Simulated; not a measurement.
The relaxed structure here is a generated cell of AlN: the first start was made by placing the elements on the sites of a structure type, and the end was not matched to a known phase here, so it may be hypothetical. Known forms of AlN include space group No. 186, 216.

A relaxed structure of AlN. Space group P4₂/mmc (No. 131). The numbers are results of PBE (plane waves to 420 eV, PAW, scalar-relativistic), not measurements.

```xyz
4
Lattice="2.9393 0.0000 0.0000 0.0000 2.9393 0.0000 0.0000 0.0000 5.1708" Properties=species:S:1:pos:R:3 pbc="T T T"
Al     0.0000     1.4696     0.0000
Al     1.4696     0.0000     2.5854
N      0.0000     0.0000     1.2927
N      0.0000     0.0000     3.8781
```

For AlN, the volume per atom comes out as 11.17 Å³ and the density is 3.05 g/cm³. The band gap is zero (metallic) and the density of states at the Fermi level comes out as about 0.26 states/eV/atom (0.05 eV Fermi–Dirac broadening, 16×16×9 k-mesh). The shortest distances is Al–N 1.96 Å; N–N 2.59 Å; Al–Al 2.94 Å and the k-mesh is 16×16×9.

Band energies at high-symmetry points (eV from the Fermi level; labels of this space group; no spin-orbit coupling), from −5 eV up to 1.0 eV:

| point | energies |
|---|---|
| Γ | -2.01 -2.01 -0.86 -0.86 -0.57 -0.33 |
| X | -4.72 -1.34 -0.38 -0.01 0.01 |
| M | -3.48 -3.48 -1.34 0.22 |
| Z | -4.62 -4.62 -1.51 -1.51 -1.46 -1.46 |
| R | -3.47 -3.35 -0.90 -0.90 |
| A | -4.88 -4.88 -4.51 -4.51 -2.72 -2.72 -0.07 -0.07 |

No spin polarisation in the result.

The run could not lose the symmetry of its start: the end is stationary, and may be a saddle point rather than a minimum.

All atoms sit on sites fixed by symmetry, so only the cell could relax.
